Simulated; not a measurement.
Nb₃Ir (Cu3Au type, space group No. 221) at seven volumes, PBEsol (plane waves, PAW), scaled uniformly. One row is withheld.

```
V (Å³/atom)  P (GPa)
-----------  -------
15.188             ?
15.689         15.50
16.190          7.16
16.691          0.00
17.191         -6.18
17.692        -11.50
18.193        -16.07
```

Q: Fit the shown pressures and predict the withheld one.

A: Third-order Birch–Murnaghan: P = (3/2)B₀(x^(7/2) − x^(5/2))[1 + (3/4)(B′ − 4)(x − 1)] with x = (V₀/V)^(2/3). Least squares on the six rows gives V₀ = 16.690 Å³/atom, B₀ = 221.5 GPa, B′ = 3.99. At V = 15.188, x = 1.0649 and P = 25.22 GPa. The run itself gave 25.23 GPa.

Space group Pm-3m (Cu3Au type). A made-up cell: these elements were put on the sites of a structure type; neither database checked (COD, Materials Project) lists it. COD files the formula under space group No. 223. Its standing as an ambient phase is unchecked. The cell was relaxed with PBEsol under the symmetry of its start. At this level the phase is mechanically unstable. No spin polarisation was allowed. Spin–orbit coupling is left out wherever it is not named.

Potentials: the earlier of the program's two PAW sets. The files were generated under PBE; for other functionals the program regenerates the frozen cores, and for LDA and PBEsol the local potential too.
